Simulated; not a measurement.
Al4C3:
```yaml
crystal:
  lattice:
    - [1.65592, 0.95605, 8.25713]
    - [-1.65592, 0.95605, 8.25713]
    - [0.00000, -1.91209, 8.25713]
  atoms:
    - { symbol: Al, position: [0.86997, 0.86997, 0.86997] }
    - { symbol: Al, position: [0.13003, 0.13003, 0.13003] }
    - { symbol: Al, position: [0.70646, 0.70646, 0.70646] }
    - { symbol: Al, position: [0.29354, 0.29354, 0.29354] }
    - { symbol: C, position: [0.78332, 0.78332, 0.78332] }
    - { symbol: C, position: [0.21668, 0.21668, 0.21668] }
    - { symbol: C, position: [0.00000, 0.00000, 0.00000] }
```

Cartesian axes are those of the cell as given.

### Question
Give the high-frequency dielectric tensor and the Born effective charge tensors of the independent atoms from DFPT, LDA (plane waves, PAW).

### Answer

ε∞:
```
7.41  0.00  0.00
0.00  7.41  0.00
0.00  0.00  8.73
```
Z* of atom 1 (Al), rows: field, columns: displacement, in e:
```
2.28  0.00  0.00
0.00  2.28  0.00
0.00  0.00  2.51
```
Z* of atom 3 (Al), rows: field, columns: displacement, in e:
```
2.53  0.00  0.00
0.00  2.53  0.00
0.00  0.00  2.82
```
Z* of atom 5 (C), rows: field, columns: displacement, in e:
```
-2.86   0.00   0.00
 0.00  -2.86   0.00
 0.00   0.00  -3.68
```
Z* of atom 7 (C), rows: field, columns: displacement, in e:
```
-3.92   0.00   0.00
 0.00  -3.92   0.00
 0.00   0.00  -3.31
```

Space group R-3m. The first step of the workflow began from a Materials Project structure, measured or hypothetical; the Crystallography Open Database files this formula in space group No. 166, but the cells were not matched. Its standing as an ambient phase is unchecked. The cell was relaxed with LDA under the symmetry of its start; its stability against distortions is not shown here.

Potentials: the later of the program's two PAW sets.
